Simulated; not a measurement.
One crystal and one scan (frozen-phonon scan) at two levels, PBE (plane waves to 420 eV, PAW, scalar-relativistic) and PBEsol (plane waves to 420 eV, PAW, scalar-relativistic), each from its own relaxed cell and on its own mesh.

The crystal is YN (rock salt); a phonon pattern at Γ is frozen into a 2-atom cell, Q being the largest atomic displacement.

The relaxation of YN began in Pnma and ended in this group. YN is run without spin polarisation. YN was relaxed with its symmetry unable to fall. Both scans cover Q from -0.180 to 0.180 Å.

```
quantity                                                                                  run 1  run 2
----------------------------------------------------------------------------------------  -----  -----
Lattice constant a (Å)                                                                    4.856  4.906
Energy at Q = 0.180 Å (meV/cell)                                                           66.8   57.8
Harmonic wavenumber from the curvature (finite differences) (cm⁻¹ (negative: imaginary))    180    171
```

### Question
Which run is which level?

### Answer
Run 2 is PBE, run 1 is PBEsol. PBE gives the higher value for: lattice constant a. PBE gives the lower value for: energy at Q = 0.180 Å; harmonic wavenumber from the curvature. Both give the same space group of the distorted cell: I4mm (No. 107), lowered from Fm-3m. Neither level is exact: the differences show how much the result hangs on the functional.

(A displaced cell: forces are minus the slopes of the energy, force constants its curvatures, and phonons follow from these.)
